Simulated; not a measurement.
Problem. Monolayer CaS (P-3m1 in the vacuum cell, 4 atoms; Ca with 4 neighbours, S with 4 neighbours) is relaxed with the unnamed program at the PBE level (PAW). What in-plane lattice and thickness result?

Solution. a = 4.690 Å; 2.96 Å between the outermost nuclei.

Band gap: 3.73 eV (indirect). Valence-band maximum: on the K–Γ line, 58 % of the way from K. Conduction-band minimum: at Γ. Ionisation potential (Kohn–Sham): 5.52 eV. Electron affinity (Kohn–Sham): 1.80 eV. Electron effective mass, in the valley at Γ: 0.51 mₑ.

The layer was typed in or built on a layer type; whether it exists free-standing was not checked. The PBE relaxation kept the symmetry of its start; its stability against distortions is not shown here.

Potentials: the later of the program's two PAW sets.
